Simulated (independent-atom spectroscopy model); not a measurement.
Simulated: angle-resolved photoelectron peak ratio of a uniform film on a substrate, with effective attenuation lengths from TPP-2M inelastic mean free paths (nominal band gaps) corrected for elastic scattering by the single-scattering albedo, Dirac-Hartree-Slater cross sections, magic-angle geometry in the dipole approximation. Angles are from the surface normal. Film TiSi₂ (3.72 g/cm³) on SiC (3.21 g/cm³), photon energy 1486.7 eV, peaks Ti 2p3/2 (film) and C 1s (substrate).

Attenuation lengths: 1.90 nm for the film peak in the film, 2.17 nm for the substrate peak in the film and 2.32 nm in the substrate.

Question: The model is R = R∞·[1 − exp(−d/(L_f cos θ))]/exp(−d/(L_s cos θ)), with L_f and L_s the lengths of the film and substrate peaks in the film, and R∞ = 1.879 the ratio of the two bulk signals. How thick is the film?

| emission angle (°) | film/substrate ratio |
| --- | --- |
| 0 | 1.37 |
| 10 | 1.40 |
| 20 | 1.48 |
| 30 | 1.65 |
| 40 | 1.93 |
| 45 | 2.15 |
| 50 | 2.46 |
| 55 | 2.89 |

Answer: d = 1.1 nm. At normal emission 1 − exp(−d/L_f) = 0.439 and exp(−d/L_s) = 0.602, which gives R ≈ 1.37.
